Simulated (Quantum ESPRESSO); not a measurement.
# Ba2H2ClF (changed cell): field gradients at the nuclei

```
Ba2ClFH2
1.0
    4.33369     0.00000     0.00000
    0.00000     4.33369     0.00000
    0.00000     0.00000     6.92774
Ba H F Cl
2 2 1 1
Cartesian
  0.00000   2.16684   5.45980
  2.16684   0.00000   1.62648
  2.16684   2.16684   0.00624
  0.00000   0.00000   0.00624
  2.16684   0.00000   4.35774
  0.00000   2.16684   2.39899
```
The cell was made here from a computed Materials Project entry: one of 2 Cl replaced by F, cell and atoms relaxed (PBE without dispersion, pw.x of a modified build of Quantum ESPRESSO, symmetry kept). The parent is BaHCl in P4/nmm; whether this form has been observed was not checked. The swapped cell is a model, not a known phase. Stability against distortions was not tested.

Computed: field gradients by a PBE PAW density (pw.x of Quantum ESPRESSO, JTH datasets) with the all-electron reconstruction of Petrilli and co-workers, 30 Ha, k-mesh 5×5×3 through Γ.

```json
[
 {"site": "Ba1 (atom 1)", "site symmetry": "4mm", "Vzz (a.u.)": "-0.420", "η_Q": "0.00", "∣C_Q∣ (MHz)": "24.2 (¹³⁷Ba)"},
 {"site": "Ba2 (atom 2)", "site symmetry": "4mm", "Vzz (a.u.)": "-0.468", "η_Q": "0.00", "∣C_Q∣ (MHz)": "26.9 (¹³⁷Ba)"},
 {"site": "H (atoms 3, 4)", "site symmetry": "2mm", "Vzz (a.u.)": "under 0.02", "η_Q": "–", "∣C_Q∣ (MHz)": "under 0.013 (²H)"},
 {"site": "F (atom 5)", "site symmetry": "4mm", "Vzz (a.u.)": "-0.071", "η_Q": "0.00", "∣C_Q∣ (MHz)": "–"},
 {"site": "Cl (atom 6)", "site symmetry": "4mm", "Vzz (a.u.)": "-0.121", "η_Q": "0.00", "∣C_Q∣ (MHz)": "2.32 (³⁵Cl)"}
]
```

Quadrupole moments taken as inputs (sizes, barn, from the tables of PySCF and pymatgen): ¹³⁷Ba 0.245, ²H 0.00286, ³⁵Cl 0.0817.

Convention: |Vzz| is the largest principal value, η_Q = (Vxx − Vyy)/Vzz, |C_Q| = |eQVzz/h|. Cores are frozen. Against all-electron runs on small test molecules, this scheme's |Vzz| missed by −6 to +4 % (−29 % in KF) on F, −3 to −9 % on Cl. Ba had no test against all-electron runs. Spin–orbit coupling is left out, a limit on Ba.
